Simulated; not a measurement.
Values for one crystal, relaxed and computed with DFT-PBEsol with PAW potentials; other levels are named.

```yaml
volume_per_atom: 11.01 Å³
band_gap: 2.43 eV (direct)
Young's modulus: 272 GPa
Formation energy from the elements (no fitted shifts): -3.21 eV/atom
mechanical_stability: stable (all eigenvalues of C positive)
Electron effective mass, band 1 of 2 at the edge: 0.68 along x, 0.85 along y, 0.74 along z (mₑ)
dynamical_stability_on_the_path: stable (no imaginary branch)
```

Q: Which of these materials gives this?
A) CaTiO3, Pnma (Ca on 4c, Ti on 4b, O on 4c, O on 8d)
B) ZrO2, Pbca (Zr on 8c, O on 8c, O on 8c)
C) SiO2, P3_221 (Si on 3a, O on 6c)
D) HfO2, fluorite

A: A, CaTiO3, Pnma (Ca on 4c, Ti on 4b, O on 4c, O on 8d)

The workflow started from a Materials Project entry (that database holds measured and hypothetical structures alike); the Crystallography Open Database files this formula in space group No. 62, but the cells were not matched. Whether it is the stable phase at ambient conditions was not checked. The cell was relaxed with PBEsol under the symmetry of its start. No spin polarisation was allowed. The references are the lowest solids computed at this level, not always the standard phases (solids in place of the gases).

Potentials: the earlier of the program's two PAW sets. The files were generated under PBE; for other functionals the program regenerates the frozen cores, and for LDA and PBEsol the local potential too.
